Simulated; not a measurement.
Relaxed candidate structures of BAs:

A. F-43m (No. 216), cF8, zinc blende type; a = 4.784 Å, b = 4.784 Å, c = 4.784 Å, α = 90.00°, β = 90.00°, γ = 90.00°; As 4d (0.750, 0.750, 0.750); B 4b (0.500, 0.500, 0.500)

B. P6₂22 (No. 180), hP6; a = b = 3.4467 Å, c = 7.4599 Å, α = β = 90.00°, γ = 120.00°; B 3d (0.500, 0.000, 0.500); As 3c (0.500, 0.000, 0.000)

C. I4/mcm (No. 140), tI16; a = 6.072 Å, b = 6.072 Å, c = 5.851 Å, α = 90.00°, β = 90.00°, γ = 90.00°; As 4a (0.000, 0.000, 0.250); As 4b (0.000, 0.500, 0.250); B 8h (0.172, 0.328, 0.000)

D. P6₃mc (No. 186), hP4, wurtzite type; a = b = 3.3655 Å, c = 5.5755 Å, α = β = 90.00°, γ = 120.00°; B 2b (0.333, 0.667, 0.500); As 2b (0.333, 0.667, 0.126)

E. Pnma (No. 62), oP8; a = 6.601 Å, b = 3.418 Å, c = 5.679 Å, α = 90.00°, β = 90.00°, γ = 90.00°; B 4c (0.339, 0.250, 0.098); As 4c (0.163, 0.250, 0.391)

Q: Order them by energy per atom (lowest first) at the level r2SCAN (plane waves to 500 eV, PAW, scalar-relativistic).

A: A (reference), D (+12 meV/atom), E (+283 meV/atom), B (+495 meV/atom), C (+1.50 eV/atom)

Q: Give each candidate's band gap.

A: No gap: C. A: 1.38 eV (no spin-orbit coupling); B: 0.67 eV (no spin-orbit coupling); D: 1.33 eV (no spin-orbit coupling); E: 0.55 eV (no spin-orbit coupling).

A generated cell of the 6H polytype is left out. Each run could gain symmetry but not lose that of its start, so entries can be saddle points. From databases, or of a type measured for this composition: F-43m, cF8, zinc blende type; the others are generated cells (placed on structure types, drawn at random, substituted or restacked) that were not matched to a known phase here. Energies are at zero temperature and pressure, without zero-point motion. No spin polarisation in the result.
